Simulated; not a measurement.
Computed properties of VPO₄

VPO4:
```xyz
12
Lattice="3.9055 2.6276 0.0000 -3.9055 2.6276 0.0000 0.0000 0.0000 6.2567" Properties=species:S:1:pos:R:3 pbc="T T T"
V      0.0000     2.6276     3.1284
V      0.0000     2.6276     0.0000
P     -2.7367     2.6276     4.6925
P      2.7367     2.6276     1.5642
O      0.2671     1.2759     4.6925
O     -0.2671     3.9794     1.5642
O     -0.2671     1.2759     1.5642
O      0.2671     3.9794     4.6925
O     -1.9014     2.6276     3.4233
O      1.9014     2.6276     2.8335
O      1.9014     2.6276     0.2949
O     -1.9014     2.6276     5.9618
```
The run is spin-polarised; directions of the spins, atom by atom: ↑ ↓ 0 0 0 0 0 0 0 0 0 0.

Space group Cmcm (No. 63); conventional cell a = 5.2553 Å, b = 7.8111 Å, c = 6.2567 Å, α = 90.00°, β = 90.00°, γ = 90.00°.

Method: r²SCAN in a plane-wave PAW code. The cell and atoms are relaxed at this level. Other levels are named where they apply.

**Cell and energy**

```
Quantity                                                       Value
-----------------------------------------------------  -------------
Volume per atom                                             10.70 Å³
Density                                                   3.77 g/cm³
Formation energy from the elements (no fitted shifts)  -2.52 eV/atom
```

**Electronic structure**

```
Quantity                                                                                                                                       Result
----------------------------------------  -----------------------------------------------------------------------------------------------------------
Band gap                                                                                                                           1.01 eV (indirect)
Valence-band maximum                      on the D2–A line, 77 % of the way from D2 (k = 0.083, 0.083, -0.500 in fractions of the reciprocal vectors)
Conduction-band minimum                                                        at Y2 (k = 0.500, 0.500, 0.000 in fractions of the reciprocal vectors)
Smallest direct gap on the standard path                                                                                                      1.06 eV
```

**Magnetism**

```
Item                       Result
--------------  -----------------
Magnetic order  antiferromagnetic
Net moment       0.00 μB per atom
```

**Mechanics**

```
Property                             Result
----------------------------------  -------
Bulk modulus (Birch–Murnaghan fit)  108 GPa
Pressure derivative B′                  3.7
```

**Charges**

```
Quantity                                     Result
-------------  ------------------------------------
Bader charges  V +2.02, P +3.89, O -1.49 to -1.47 e
```

The first step of the workflow began from a Materials Project structure, measured or hypothetical; the Crystallography Open Database files this formula in space group No. 63, but the cells were not matched. Whether it is the stable phase at ambient conditions was not checked. The r²SCAN relaxation kept the symmetry of its start, as lowered by the spin order; its stability against distortions is not shown here. Spin order of the final state: antiferromagnetic, chosen from 2 collinear starts compared on coarse meshes (ties went to the first, and starts can fall back to one state), not a proven ground state. Other orbital occupations within this spin state were not tried. No Hubbard U is applied. Point labels and valley counts follow the cell and symmetry of the run, lower than the named group. The references are the lowest solids computed at this level, not always the standard phases (solids in place of the gases).

Potentials: the later of the program's two PAW sets.
